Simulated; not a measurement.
B2O3 in the A-La2O3 structure at its r2SCAN geometry, run in a PAW code at 4 levels of theory. Values at 0 K without nuclear motion; spin polarisation is off, and the phase may be a hypothetical one.

The LDA input:
```yaml
crystal:
  lattice:
    - [2.4239639937, 0.0, 0.0]
    - [-1.2119819968, 2.0992143964, 0.0]
    - [0.0, 0.0, 6.8441489406]
  atoms:
    - { symbol: B, position: [0.3333333333, 0.6666666667, 0.1862888483] }
    - { symbol: B, position: [0.6666666667, 0.3333333333, 0.8137111517] }
    - { symbol: O, position: [0.0, 0.0, 0.0] }
    - { symbol: O, position: [0.3333333333, 0.6666666667, 0.7271017247] }
    - { symbol: O, position: [0.6666666667, 0.3333333333, 0.2728982753] }
kpoints:
  mp_grid: { grid: [12, 12, 4] }
  band_path:
    path:
      - [0.0, 0.0, 0.0]
      - [0.5, 0.0, 0.0]
      - [0.3333333333, 0.3333333333, 0.0]
      - [0.0, 0.0, 0.5]
      - [0.5, 0.0, 0.5]
      - [0.3333333333, 0.3333333333, 0.5]
      - [0.0, 0.0, -0.03125]
      - [0.0, 0.5, 0.0]
    npoints: 1
hamiltonian:
  xc: lda
scf:
  occupations: { method: fixed }
  n_extra_bands: 5
output:
  forces: true
  stress: true
  eigenvalues: true
  write_density: true
  write_potential: true
  elf: true
  volumetric_format: npy
```

Main results, then, where recorded, the levels near the gap in eV from the Fermi energy (columns number the bands from 0), one row a point of the path (Γ, M, K, A, L, H, Γ–A (0.06), M):
```
Crystal: 5 atoms, lattice volume = 34.826 Å³
Symmetry: 12 space group operations
Space group: P-3m1 (ITA 164)
```
```
Basis set: ecut = 420 eV, 641 PW (Γ)
k-points: 69 of 576
SCF converged after 7 iterations
Free energy (F): -1965.996721 eV
Fermi energy:    7.792967 eV
--- Forces (eV/Å), atoms counted from 1 ---
  atom   1  B       0.00000      0.00000    -0.09329
  atom   2  B       0.00000      0.00000      0.09329
  atom   3  O       0.00000      0.00000      0.00000
  atom   4  O       0.00000      0.00000      0.23129
  atom   5  O       0.00000      0.00000    -0.23129
--- Stress (GPa, compression-positive) ---
       -7.589160       0.000000       0.000000
        0.000000      -7.589160       0.000000
        0.000000       0.000000      -5.896796
  P = ⅓ Tr σ = -7.0250 GPa (-70.250 kbar)
```
```tsv
band_9	band_10	band_11	band_12	band_13	band_14
-1.117	0.000	0.000	6.533	8.423	9.144
-3.834	-1.592	-0.806	3.706	8.222	9.489
-2.723	-2.723	-1.891	6.699	6.699	10.783
-1.868	-0.001	-0.001	7.343	8.484	8.883
-4.006	-1.387	-0.801	3.825	8.041	9.564
-2.806	-2.806	-1.935	6.812	6.812	11.354
-1.124	0.000	0.000	6.540	8.423	9.144
-3.834	-1.592	-0.806	3.706	8.222	9.489
```

With LDA the valence top lies at Γ and the conduction bottom at M, 3.71 eV higher; the smallest vertical gap, at M, is 4.51 eV.

HSE06. Against the first input these blocks differ (the band path and keys that only write files left aside):
```yaml
kpoints:
  mp_grid: { grid: [9, 9, 2] }
hamiltonian:
  xc: hse06
```

```
Basis set: ecut = 420 eV, 641 PW (Γ)
k-points: 24 of 162
Exchange kernel: α = 0.2500, screened, ω = 0.2079 Å⁻¹, Wigner–Seitz truncation, v(0) = 1034.7348 eV·Å³, q-mesh 9×9×2
hybrid outer 1: dexx = +1.186e-2 eV, tail = 1.71e-5 eV
hybrid outer 2: dexx = +2.972e-7 eV, tail = 5.18e-9 eV, Δε = 2.12e-3 eV, ΔF = 8.11e-3 eV/Å
hybrid SCF converged: 2 outer / 10 inner (+4 warm-up)
Free energy (F): -2013.614855 eV
Fermi energy:    7.088219 eV
--- Forces (eV/Å), atoms counted from 1 ---
  atom   1  B       0.00000      0.00000    -0.15411
  atom   2  B       0.00000      0.00000      0.15411
  atom   3  O       0.00000      0.00000      0.00000
  atom   4  O       0.00000      0.00000      0.17817
  atom   5  O       0.00000      0.00000    -0.17817
--- Stress (GPa, compression-positive) ---
       -4.989253       0.000000       0.000000
        0.000000      -4.989253       0.000000
        0.000000       0.000000      -3.515273
  P = ⅓ Tr σ = -4.4979 GPa (-44.979 kbar)
```
```tsv
band_9	band_10	band_11	band_12	band_13	band_14
-1.341	0.000	0.000	8.285	10.284	11.071
-4.350	-1.844	-0.856	5.323	10.104	11.505
-3.140	-3.140	-1.992	8.583	8.583	12.898
-2.039	0.000	0.000	9.163	10.292	10.715
-4.434	-1.648	-0.851	5.447	9.910	11.502
-3.223	-3.223	-2.033	8.706	8.706	13.558
-1.347	0.000	0.000	8.292	10.284	11.070
-4.350	-1.844	-0.856	5.323	10.104	11.505
```

With HSE06 the valence top lies at Γ and the conduction bottom at M, 5.32 eV higher; the smallest vertical gap, at M, is 6.18 eV. With the atoms held, the mean pressure is -4.5 GPa (compression positive). The stress of a hybrid is loosely converged here.

DDH-PBE0. Against the first input these blocks differ (the band path and keys that only write files left aside):
```yaml
crystal:
  host: atoms
kpoints:
  mp_grid: { grid: [9, 9, 2] }
hamiltonian:
  xc:
    exchange: pbe
    correlation: pbe
    exx: { coeff: inverse_dielectric }
```

```
ε∞ on k-mesh 6×6×4 of a primitive cell: xx 4.3411, yy 4.3411, zz 2.8446; 3/Tr ε∞, of that cell with its empty space = 0.26026446706024825
Basis set: ecut = 420 eV, 641 PW (Γ)
k-points: 24 of 162
Exchange kernel: α = 0.2603, full range, Wigner–Seitz truncation, v(0) = 10739.7509 eV·Å³, q-mesh 9×9×2
hybrid outer 1: dexx = +1.720e-2 eV, tail = 2.65e-5 eV
hybrid outer 2: dexx = +6.068e-7 eV, tail = 9.12e-9 eV, Δε = 2.34e-3 eV, ΔF = 1.06e-2 eV/Å
hybrid SCF converged: 2 outer / 10 inner (+4 warm-up)
Free energy (F): -2013.966317 eV
Fermi energy:    6.636580 eV
--- Forces (eV/Å), atoms counted from 1 ---
  atom   1  B       0.00000      0.00000    -0.14178
  atom   2  B       0.00000      0.00000      0.14178
  atom   3  O       0.00000      0.00000      0.00000
  atom   4  O       0.00000      0.00000      0.19855
  atom   5  O       0.00000      0.00000    -0.19855
--- Stress (GPa, compression-positive) ---
       -5.259582       0.000000       0.000000
        0.000000      -5.259582       0.000000
        0.000000       0.000000      -3.745337
  P = ⅓ Tr σ = -4.7548 GPa (-47.548 kbar)
```
```tsv
band_9	band_10	band_11	band_12	band_13	band_14
-1.360	0.000	0.000	9.156	11.173	11.969
-4.374	-1.863	-0.851	6.187	10.993	12.403
-3.168	-3.168	-1.999	9.478	9.478	13.793
-2.064	-0.001	-0.001	10.046	11.174	11.609
-4.460	-1.665	-0.846	6.312	10.796	12.398
-3.252	-3.252	-2.040	9.604	9.604	14.468
-1.365	0.000	0.000	9.162	11.173	11.968
-4.374	-1.863	-0.851	6.187	10.993	12.403
```

The DDH-PBE0 gap is indirect, 6.19 eV (Γ to M), below the direct gap of 7.04 eV at M. The mean pressure at these positions is -4.8 GPa, compression counted positive. (The program warns that its thresholds are loose for a hybrid's stress.)

PBE0. Against the first input these blocks differ (the band path and keys that only write files left aside):
```yaml
kpoints:
  mp_grid: { grid: [9, 9, 2] }
hamiltonian:
  xc: pbe0
```

```
Basis set: ecut = 420 eV, 641 PW (Γ)
k-points: 24 of 162
Exchange kernel: α = 0.2500, full range, Wigner–Seitz truncation, v(0) = 10739.7509 eV·Å³, q-mesh 9×9×2
hybrid outer 1: dexx = +1.531e-2 eV, tail = 2.26e-5 eV
hybrid outer 2: dexx = +4.849e-7 eV, tail = 7.18e-9 eV, Δε = 2.12e-3 eV, ΔF = 9.71e-3 eV/Å
hybrid SCF converged: 2 outer / 10 inner (+4 warm-up)
Free energy (F): -2013.961478 eV
Fermi energy:    6.697623 eV
--- Forces (eV/Å), atoms counted from 1 ---
  atom   1  B       0.00000      0.00000    -0.14578
  atom   2  B       0.00000      0.00000      0.14578
  atom   3  O       0.00000      0.00000      0.00000
  atom   4  O       0.00000      0.00000      0.17690
  atom   5  O       0.00000      0.00000    -0.17690
--- Stress (GPa, compression-positive) ---
       -4.813124       0.000000       0.000000
        0.000000      -4.813124       0.000000
        0.000000       0.000000      -3.403426
  P = ⅓ Tr σ = -4.3432 GPa (-43.432 kbar)
```
```tsv
band_9	band_10	band_11	band_12	band_13	band_14
-1.352	0.000	0.000	9.050	11.064	11.855
-4.360	-1.854	-0.849	6.088	10.884	12.290
-3.154	-3.154	-1.995	9.369	9.369	13.680
-2.056	-0.001	-0.001	9.936	11.071	11.497
-4.446	-1.656	-0.844	6.212	10.688	12.286
-3.237	-3.237	-2.036	9.494	9.494	14.347
-1.358	0.000	0.000	9.057	11.064	11.854
-4.360	-1.854	-0.849	6.088	10.884	12.290
```

The PBE0 gap is indirect, 6.09 eV (Γ to M), below the direct gap of 6.94 eV at M. With the atoms held, the mean pressure is -4.3 GPa (compression positive). (The program warns that its thresholds are loose for a hybrid's stress.)

Small level splittings and stresses of the hybrids carry the error of their coarser meshes.

Totals of different functionals can't be compared.

The meshes of the hybrids are coarse, so their gaps aren't converged to the digits shown.

Timing: 8 timed runs behind this (inputs of 5 atoms) needed 1.4 to 58 s of wall time each (median 16 s), on 2 threads of AMD EPYC 7R13 (Zen 3), plus one NVIDIA H100 GPU for 4 of the runs. Of these: LDA single point, 1.4 s on 2 threads; PBE band structure, 2 s on 2 threads; PBE0 single point, 12 s on one NVIDIA H100 GPU, with 2 threads; HSE06 single point, 15 s on one NVIDIA H100 GPU, with 2 threads; r2SCAN relaxation, 22 s on 2 threads; PBE relaxation, 58 s on 2 threads. Launch command of the longest: `dft run input.yaml --threads 2 --pin off --max-ram 20275MiB --backend cpu --events-out ev --progress --plain --runs-dir out`. The times give a sense of scale, and aren't a controlled comparison. The machines were shared, and the program was a development build.
